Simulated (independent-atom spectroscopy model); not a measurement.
Simulated: refractive index n = 1 − δ + i β from Henke atomic scattering factors, independent atoms; the tables cover 30 eV to 30 keV.

The intended calculation: Fe₂NiP₂O₈, density 3.901 g/cm³, photon energy 17479.3 eV.

Q: This was typed. What does the program do?

```yaml
formula: Fe8Ni2PO2
density: 3.901   # g/cm3
photon_energy: 17479.3   # eV
```

A: It runs and returns δ = 2.525e-06, β = 7.708e-08. The atom counts were typed in reverse order, Fe₈Ni₂PO₂ for Fe₂NiP₂O₈. The sound input gives δ = 2.580e-06 and β = 4.493e-08.
